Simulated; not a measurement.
Input file for the program:

Input:
```yaml
crystal:
  lattice:
    - [-2.305, 2.305, 2.305]
    - [2.305, -2.305, 2.305]
    - [2.305, 2.305, -2.305]
  atoms:
    - { symbol: Eu, position: [0.0, 0.0, 0.0], spin: 7.0 }
kpoints:
  mp_grid: { grid: [10, 10, 10] }
hamiltonian:
  xc: r2scan
  pseudopotentials: { kind: paw }
magnetization: { spin_polarized: true }
scf:
  occupations: { method: gaussian, width: 0.1 }
relax:
  f_tol: 0.02
  max_steps: 150
  cell: {}
output: { eigenvalues: true, populations: true }
```

Output (shortened):

```
Eu: projections on atomic orbitals take those of the free atom [Kr 4d10] 4f7 5s2 5p6 5d0 6s2, of charge +0.00 (hamiltonian.pseudopotentials.projection_atoms) …
Pseudopotential: Eu, paw, valence charge 17
Functional definition: r2SCAN
Crystal: 1 atoms, lattice volume = 48.986 Å³
Basis set: ecut = 500 eV, 1253 PW (Γ), exchange–correlation on 120×120×120 points (64 copies of the dense FFT grid, shifted against one another)
Bands: 16, of which v1, the nominal top of the filled ones, is band 9 counted from 1 (8 counted from 0)
Symmetry: 48 space group operations
Space group: Im-3m (ITA 229), of the structure as read, at distance tolerance 3.7e-5 Å
k-points: 47 of 1000
Starting moments: Σ|m| = 7 μB on 1 of 1 site
Mixer restart at iter 1: flushing history
spin=Collinear: Kerker preconditioning applied to the charge; magnetization (m = ρ↑ − ρ↓) channel mixes plain (no charge-response kernel on spin).
SCF 1 converged in 16 iterations: F = -8780.150568 eV  dr2 = 5.87e-8
relax step   1: F+E_penalty+E_count = -8780.15056822 eV  Δ(F+E_penalty+E_count) = +0.000e0 eV  max|allowed force component| = 0.000e0 eV/Å  Δτ_max = 0.0000 Å  P = -1.199 GPa  Ω = 48.986 Å³  (16 SCF iters, dr2 threshold 1.00e-7 eV, accepted)
Crystal: 1 atoms, lattice volume = 47.459 Å³
Basis set: ecut = 500 eV, 1205 PW (Γ), exchange–correlation on 120×120×120 points (64 copies of the dense FFT grid, shifted against one another)
Starting moments: Σ|m| = 7 μB on 1 of 1 site; this step starts from the density that it was given
spin=Collinear: Kerker preconditioning applied to the charge; magnetization (m = ρ↑ − ρ↓) channel mixes plain (no charge-response kernel on spin).
SCF 2 converged in 13 iterations: F = -8780.161020 eV  dr2 = 2.64e-8
relax step   2: F+E_penalty+E_count = -8780.16102036 eV  Δ(F+E_penalty+E_count) = -1.045e-2 eV  max|allowed force component| = 0.000e0 eV/Å  Δτ_max = 0.0000 Å  P = -0.854 GPa  Ω = 47.459 Å³  energy of the carried Pulay correction = +6.260e-4 eV  (13 SCF …
Crystal: 1 atoms, lattice volume = 44.064 Å³
Basis set: ecut = 500 eV, 1061 PW (Γ), exchange–correlation on 120×120×120 points (64 copies of the dense FFT grid, shifted against one another)
spin=Collinear: Kerker preconditioning applied to the charge; magnetization (m = ρ↑ − ρ↓) channel mixes plain (no charge-response kernel on spin).
SCF 3 converged in 13 iterations: F = -8780.170882 eV  dr2 = 2.57e-8
relax step   3: F+E_penalty+E_count = -8780.17088195 eV  Δ(F+E_penalty+E_count) = -9.862e-3 eV  max|allowed force component| = 0.000e0 eV/Å  Δτ_max = 0.0000 Å  P = +0.113 GPa  Ω = 44.064 Å³  energy of the carried Pulay correction = +2.092e-3 eV  (13 SCF …
Crystal: 1 atoms, lattice volume = 44.434 Å³
Basis set: ecut = 500 eV, 1157 PW (Γ), exchange–correlation on 120×120×120 points (64 copies of the dense FFT grid, shifted against one another)
spin=Collinear: Kerker preconditioning applied to the charge; magnetization (m = ρ↑ − ρ↓) channel mixes plain (no charge-response kernel on spin).
SCF 4 converged in 12 iterations: F = -8780.170837 eV  dr2 = 1.97e-8
relax step   4: F+E_penalty+E_count = -8780.17083679 eV  Δ(F+E_penalty+E_count) = +4.515e-5 eV  max|allowed force component| = 0.000e0 eV/Å  Δτ_max = 0.0000 Å  P = -0.007 GPa  Ω = 44.434 Å³  energy of the carried Pulay correction = +1.927e-3 eV  (12 SCF …
Crystal: 1 atoms, lattice volume = 44.434 Å³
spin=Collinear: Kerker preconditioning applied to the charge; magnetization (m = ρ↑ − ρ↓) channel mixes plain (no charge-response kernel on spin).
SCF 5 converged in 15 iterations: F = -8780.169467 eV  dr2 = 7.16e-12
relax step   5: F+E_penalty+E_count = -8780.16946690 eV  Δ(F+E_penalty+E_count) = +1.370e-3 eV  max|allowed force component| = 0.000e0 eV/Å  Δτ_max = 0.0000 Å  P = -0.046 GPa  Ω = 44.434 Å³  stress off target by 4.58e-2 GPa  SCF on the basis re-selected at …
the relaxation's final electronic state is not compared with the one that a single-point calculation of its input finds at the relaxed geometry …
SCF converged after 15 iterations
Stability not checked (another_mixer)
Magnetization: 7.7051 μB (12.3525 up, 4.6475 down)
Absolute magnetization: 7.7051 μB (∫|ρ↑−ρ↓|, with the PAW one-centre terms)
Spin contamination: 0.0078 ħ² per cell (⟨S²⟩ above its minimum at these occupations)
Per-site moments (μB) at R_I (Å): [(7.2415672541437655, 1.5941725906163686)]
Free energy (F): -8780.169467 eV
Harris-Foulkes:  -8780.169467 eV  (|F-HF|=9.09e-12)
Internal energy: -8780.159726 eV  (E = F + TS)
E sigma→0 (E₀):  -8780.164596 eV
Entropy (-TS):   -0.009741 eV (-9.741 meV/atom)
Fermi energy:    8.589984 eV
--- Per-component energies (eV) ---
  E_band       = -62.786864
  E_kinetic    = 348.758330
  E_local      = -2205.759392  (includes V_loc(G=0)·N_el)
  E_nonlocal   = 475.640572
  E_hartree    = 875.808802
  E_xc         = -168.959038
  E_vxc        = -222.914292  (∫ρ·V_xc dr)
  E_paw        = -6409.058814  (= ΣΔE_a)
  E_vpaw       = -223.310985  (= ΣTr[D̂ρ^β])
  E_aug_tail   = 0.000000  (compensation charges beyond the density's cutoff)
  E_vtau       = 13.181146  (kinetic-family band-sum trace: ∫τ·v_τ [+ j·A + Jᵃ·Aᵃ] dr)
  E_ewald      = -1696.870929
  E_core_change = 0.280744  (= ΣΔE_core)
  E_smearing   = -0.009741  (= −TS)
  E_closure    = 0.000000  (closes the sum)
  Σ components = -8780.169467   (vs F -8780.169467, Δ=0.00e0)
--- Forces (eV/Å), atoms counted from 1 ---
  atom   1  Eu     0.00000000     0.00000000     0.00000000
  max |Σ_I F_I| component: 0.0 eV/Å
--- Stress (GPa, compression-positive) ---
       -0.045790       0.000000       0.000000
        0.000000      -0.045790       0.000000
        0.000000       0.000000      -0.045790
  P = ⅓ Tr σ = -0.0458 GPa (-0.458 kbar)
--- Band table (eV; the first three rows and the last of 94) ---
  k-point 0 ↑: bands = ["-34.5280", "-12.5201", "-12.5201", "-12.5201", "3.8059", "7.9087", "7.9087", "7.9087", "8.0124", "8.0124", "8.0124", "8.0418", "10.6096", "10.6096", "10.6096", "12.1048"]
  k-point 1 ↑: bands = ["-34.5252", "-12.5583", "-12.5318", "-12.5204", "4.0336", "7.9070", "7.9116", "7.9165", "8.0019", "8.0055", "8.0073", "8.0287", "10.4335", "10.4980", "10.8471", "11.8814"]
  k-point 2 ↑: bands = ["-34.5180", "-12.6566", "-12.5622", "-12.5211", "4.6712", "7.9025", "7.9129", "7.9403", "7.9697", "7.9781", "8.0017", "8.0228", "9.9836", "10.0239", "11.5228", "11.8031"]
  k-point 46 ↓: bands = ["-30.6840", "-10.0511", "-10.0511", "-10.0511", "8.7013", "8.7013", "13.5530", "13.5530", "13.5530", "14.0967", "14.5327", "14.5327", "14.5327", "15.5159", "15.5159", "15.5159"]
--- Relaxed structure (4 steps of the walk, 4 accepted, 1 SCFs on fresh bases) ---
  F+E_penalty+E_count = -8780.16946690 eV   max|allowed force component| = 0.000e0 eV/Å   (the final SCF, on the basis selected at the relaxed cell)
  cell:  # Å, volume = 44.4337 Å³
    - [-2.231262968065657, 2.231262968065657, 2.231262968065657]
    - [2.231262968065657, -2.231262968065657, 2.231262968065657]
    - [2.231262968065657, 2.231262968065657, -2.231262968065657]
  atoms:
    - { symbol: Eu, position: [0.0, 0.0, 0.0] }
--- Löwdin populations: 1 site ---
  site symbol       q [e]    m [muB]
     0     Eu     16.9485     7.6715
  spilling = 0.003029 (of n_electrons = 17.000000)
```

Cost: very roughly 50 core-seconds on shared cores.

The cell was relaxed with r²SCAN under the symmetry of its start. The runs shown start from the moments given; the last run of the workflow is ferromagnetic, chosen from 3 collinear starts compared on coarse meshes (ties went to the first, and starts can fall back to one state), not a proven ground state. Textbook magnetic order: helical. The 4f shell is in the valence, and the state reached may lie above the lowest one. No Hubbard U is applied. Spin–orbit coupling is left out wherever it is not named.

Potentials: the later of the program's two PAW sets.

The program is a plane-wave DFT code.
